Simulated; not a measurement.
AlN (rock salt), relaxed and computed with several functionals (plane waves, PAW).

```
functional  a (Å)  gap (eV)  ΔH_f (eV/atom)  B₀ by P(V) fit (GPa)  electron conductivity mass (mₑ)
----------  -----  --------  --------------  --------------------  -------------------------------
r²SCAN+D4   4.026      5.61           -1.52                   281                             0.39
LDA         4.011      4.71           -1.57                   277                             0.40
PBE+D3(BJ)  4.035      4.69           -1.34                   265                             0.39
```

Not the usual ambient phase: AlN, rock salt. All cells were relaxed under the symmetry of their starts (and spin orders); stability against distortions was not tested throughout.

Potentials: the later of the program's two PAW sets.

The program is a plane-wave DFT code.

Formation energies count from the lowest solids of the elements computed at the same level, not from gases.
